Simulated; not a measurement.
## How far is this BaTe from the hull?

Theory: DFT PBE, scalar-relativistic, plane waves, PAW. Settings: cutoff 420 eV, Γ-centred meshes spaced at most about 0.3 Å⁻¹ (2π included), Gaussian smearing. No spin polarisation.

The zero of energy is the elements' standard structures at the same level; no fitted shifts are applied.

All energies are static (0 K, no zero-point motion). Spin–orbit coupling, which can matter for Te, is left out. The reference form of Te is held partly by dispersion forces, which this level lacks.

The competitors are the elements and 3 reference phases of this chemical system (from databases or known types: BaTe, BaTe2, BaTe3), relaxed at the same level; other known phases may be missing.

The candidate was reached from: LuTe type (P-6m2).

```
CELL_PARAMETERS angstrom
4.80679 0.00000 0.00000
-2.40340 4.16280 0.00000
0.00000 0.00000 4.40909
ATOMIC_POSITIONS crystal
Ba 0.00000 0.00000 0.50000
Te 0.66667 0.33333 0.00000
```

Q: Is it stable, and against what?

A: Not the lowest form: another structure of the same formula lies lower. Its formation energy is -1.702 eV/atom. The lowest competing phase at this composition is this:

| phase | space group | source | share of atoms | ΔE_f (eV/atom) |
| --- | --- | --- | --- | --- |
| BaTe | Fm-3m (No. 225) | COD | 1.0000 | -1.820 |

The candidate lies 118 meV/atom above this phase. The candidate matches no cell in the subsets of the Crystallography Open Database and the Materials Project at hand. It is metastable at best. Checks: no imaginary mode on a 2×2×2 q mesh. It has the tungsten carbide type.
